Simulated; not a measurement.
Ti in space group P6/mmm (No. 191; Ti on 1a, Ti on 2d) at seven volumes, plane-wave PAW PBE, shape and atoms relaxed at each. One row is withheld.

```csv
V (Å³/atom),P (GPa)
15.604,12.48
16.119,7.74
16.633,3.61
17.147,0.00
17.662,-3.15
18.176,-5.89
18.691,?
```

Question: Fit the shown pressures and predict the withheld one.

Answer: P = (3/2)B₀(x^(7/2) − x^(5/2))[1 + (3/4)(B′ − 4)(x − 1)] with x = (V₀/V)^(2/3). Least squares on the six rows gives V₀ = 17.148 Å³/atom, B₀ = 112 GPa, B′ = 3.52. At V = 18.691, x = 0.9442 and P = -8.29 GPa. The run itself gave -8.27 GPa.

This is a known high-pressure phase of the composition, computed here at zero pressure and temperature. The cell was relaxed with PBE under the symmetry of its start; whether a distortion lowers the energy is not shown. The run is not spin-polarised.

Potentials: the later of the program's two PAW sets.
